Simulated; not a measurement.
Given:

FeBiO3:
```xyz
10
Lattice="5.1361 0.0000 0.0000 0.0000 5.1361 0.0000 0.0000 0.0000 4.6849" Properties=species:S:1:pos:R:3 pbc="T T T"
Fe     0.0000     0.0000     2.2119
Fe     2.5680     2.5680     2.2119
Bi     0.0000     2.5680     0.1631
Bi     2.5680     0.0000     0.1631
O      2.5680     2.5680     4.0437
O      0.0000     0.0000     4.0437
O      1.2840     3.8521     1.5739
O      1.2840     1.2840     1.5739
O      3.8521     1.2840     1.5739
O      3.8521     3.8521     1.5739
```
The run is spin-polarised.

This is the LDA-relaxed structure.

All from LDA (plane waves, PAW), unless another level is named. Estimate the magnetic order.

antiferromagnetic.

Space group P4mm. The workflow started from a Materials Project entry (that database holds measured and hypothetical structures alike); the Crystallography Open Database copy checked does not list it. It is not the phase usual at ambient conditions (space group No. 161). The LDA relaxation kept the symmetry of its start, as lowered by the spin order; whether a distortion lowers the energy is not shown. The final state is antiferromagnetic, chosen from 5 collinear starts compared on coarse meshes (ties went to the first, and starts can fall back to one state), not a proven ground state. No Hubbard U is applied. Scalar-relativistic: spin–orbit coupling is off unless named, which matters more the heavier the elements.

Potentials: the later of the program's two PAW sets.
